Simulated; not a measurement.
BN (R3m, flat layers stacked along c), relaxed with HSE06 without a dispersion correction (plane waves, PAW): a = 2.4954 Å, b = 2.4954 Å, c = 11.9357 Å, α = 90.00°, β = 90.00°, γ = 120.00°.

```
Quantity  Value
--------  -----
gap (eV)   5.57
```

Q: The same phase is relaxed and computed with r²SCAN in the same code. What are the cell and these values now?

A: a = b = 2.5007 Å, c = 10.2907 Å, α = β = 90.00°, γ = 120.00°.

- gap (eV) = 4.79

Van der Waals forces hold the layers together, and neither run has a dispersion correction. HSE06 misses this attraction and leaves the layers much too far apart; r²SCAN catches part of it, hence the shorter c. The two gaps thus belong to different layer spacings as well as different functionals.

Built on a structure type that need not be the filed one of that space group: BN, R3m (B on 3a, N on 3a). Not the usual ambient phase: BN, R3m (B on 3a, N on 3a). All cells were relaxed under the symmetry of their starts (and spin orders); stability against distortions was not tested throughout.

Potentials: the later of the program's two PAW sets.

The program is a plane-wave DFT code.
